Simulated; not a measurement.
HfN (rock salt, Fm-3m) at seven volumes, the unnamed program at the PBEsol level (PAW), scaled uniformly. One row is withheld.

```json
[
 {"V (Å³/atom)": "10.378", "P (GPa)": "32.73"},
 {"V (Å³/atom)": "10.720", "P (GPa)": "20.04"},
 {"V (Å³/atom)": "11.062", "P (GPa)": "9.21"},
 {"V (Å³/atom)": "11.405", "P (GPa)": "-0.02"},
 {"V (Å³/atom)": "11.747", "P (GPa)": "-7.89"},
 {"V (Å³/atom)": "12.089", "P (GPa)": "-14.64"},
 {"V (Å³/atom)": "12.431", "P (GPa)": "?"}
]
```

Question: Fit the shown pressures and predict the withheld one.

Answer: P = (3/2)B₀(x^(7/2) − x^(5/2))[1 + (3/4)(B′ − 4)(x − 1)] with x = (V₀/V)^(2/3). Least squares on the six rows gives V₀ = 11.404 Å³/atom, B₀ = 284 GPa, B′ = 4.26. At V = 12.431, x = 0.9441 and P = -20.39 GPa. The run itself gave -20.39 GPa.

Symmetry was held in the PBEsol relaxation; of distortions, only those at the zone centre were tested. No spin polarisation was allowed. Spin–orbit coupling is left out wherever it is not named.

Potentials: the earlier of the program's two PAW sets. The files were generated under PBE; for other functionals the program regenerates the frozen cores, and for LDA and PBEsol the local potential too.
